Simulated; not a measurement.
ScNiN$_{2}$ in space group R-3m (No. 166; Sc on 3b, Ni on 3a, N on 6c), r²SCAN in a plane-wave PAW code, all energies at zero smearing, with the estimated change up to a 700 eV cutoff added, with one set of potentials and settings (totals compare only within such a set). Cell of 4 atoms (1 Sc, 1 Ni, 2 N): -8757.070 eV.

| element | reference phase | E (eV/atom) |
|---|---|---|
| Sc | P6_3/mmc, 2 atoms in the cell | -2140.5631 |
| Ni | Fm-3m, 1 atoms in the cell, spin-polarised | -5845.2921 |
| N | Pa-3, 8 atoms in the cell | -384.8341 |

Formation energy per atom, worked out: (-8757.070 − 1×(-2140.5631) − 1×(-5845.2921) − 2×(-384.8341))/4 = -0.387 eV/atom (-37 kJ per mol of atoms), at 0 K, without zero-point energy or fitted corrections.

The start of the workflow was typed in or built on a structure type; neither database checked (COD, Materials Project) lists it. Its standing as an ambient phase is unchecked. The cell was relaxed with r²SCAN under the symmetry of its start; whether a distortion lowers the energy is not shown. Spin order of the final state: ferromagnetic, the only order run, not a proven ground state. Other orbital occupations within this spin state were not tried. No Hubbard U is applied. The references are the lowest solids computed at this level, not always the standard phases (solids in place of the gases).

Potentials: the earlier of the program's two PAW sets. The files were generated under PBE; for other functionals the program regenerates the frozen cores, and for LDA and PBEsol the local potential too.
